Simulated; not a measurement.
SiC in space group P6_3mc (No. 186; Pearson symbol hP16) under volume change, plane-wave PAW r²SCAN, shape and atoms relaxed at each volume.

```csv
V (Å³/atom),E − E(relaxed) (meV/atom),P (GPa),gap on the k-mesh (eV)
9.403,69.2,25.71,2.11
9.713,(withheld),(withheld),(withheld)
10.023,6.9,7.35,2.13
10.333,0.0,0.00,2.13
10.643,6.3,-6.35,2.14
10.953,24.0,-11.83,2.14
11.263,(withheld),(withheld),(withheld)
```

Complete the blanks.


- 11.263, E − E(relaxed) (meV/atom): 51.6
- 11.263, P (GPa): -16.56
- 11.263, gap on the k-mesh (eV): 2.14
- 9.713, E − E(relaxed) (meV/atom): 29.2
- 9.713, P (GPa): 15.86
- 9.713, gap on the k-mesh (eV): 2.12

What does a third-order Birch–Murnaghan fit give for V₀, B₀ and B′?

V₀ = 10.33 Å³/atom, B₀ = 227 GPa, B′ = 3.9.

How does the gap respond to pressure near equilibrium?

dE_g/d ln V ≈ 0.2 eV, so dE_g/dP = −(dE_g/d ln V)/B₀ ≈ -0.72 meV/GPa (for the gap sampled on this mesh).

The workflow started from a Materials Project entry (that database holds measured and hypothetical structures alike). Its sites differ from those of the usual phase in this space group: another stacking or structure type. The r²SCAN relaxation kept the symmetry of its start; whether a distortion lowers the energy is not shown.

Potentials: the later of the program's two PAW sets.
